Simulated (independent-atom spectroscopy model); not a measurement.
## X-ray reflectivity of GaAs / MoSe₂ / TaN / Pd / SiO₂

Simulated: specular X-ray reflectivity by Parratt recursion with Névot-Croce roughness and Henke factors; no beam divergence or background; θ is the grazing angle of incidence, not 2θ. Photon energy 8047.8 eV; layers from the top.

| layer | density (g/cm³) | thickness (nm) | roughness of its top (nm) |
| --- | --- | --- | --- |
| GaAs | 5 | 27 | 0.58 |
| MoSe₂ | 6 | 16 | 0.6 |
| TaN | 12.94 | 1.9 | 0.3 |
| Pd | 10.5 | 10.5 | 0.23 |
| SiO₂ | 2.2 | substrate | 0.92 |

```csv
θ (°),log₁₀ R
0.07,-0.01
0.09,-0.01
0.11,-0.01
0.13,-0.01
0.15,-0.02
0.17,-0.02
0.19,-0.02
0.21,-0.03
0.23,-0.03
0.25,-0.04
0.27,-0.05
0.29,-0.09
0.31,-0.32
0.33,-0.47
0.35,-0.42
0.37,-1.12
0.39,-0.46
0.41,-0.88
0.43,-0.59
0.45,-0.53
0.47,-1.01
0.49,-1.27
0.51,-1.16
0.53,-1.83
0.55,-2.71
0.57,-2.63
0.59,-2.13
0.61,-1.59
0.63,-1.67
0.65,-2.15
0.67,-1.79
0.69,-1.59
0.71,-1.85
0.73,-2.70
0.75,-2.42
0.77,-2.19
0.79,-2.51
0.81,-3.44
0.83,-3.81
0.85,-3.42
0.87,-2.71
0.89,-2.41
0.91,-2.53
0.93,-3.04
0.95,-2.76
0.97,-2.43
0.99,-2.50
1.01,-3.02
1.03,-3.28
1.05,-2.80
1.07,-2.77
1.09,-3.13
1.11,-4.09
1.13,-3.90
1.15,-3.39
1.17,-3.21
1.19,-3.23
1.21,-3.57
1.23,-4.14
1.25,-3.45
```

The reflectivity stays below one half from 0.31° on. Away from its ends the grid shows 12 minima deeper than 0.02 in log₁₀ R, and log₁₀ R is -3.4 at 1.25°. Above the critical angle this step would barely resolve the fastest fringes.
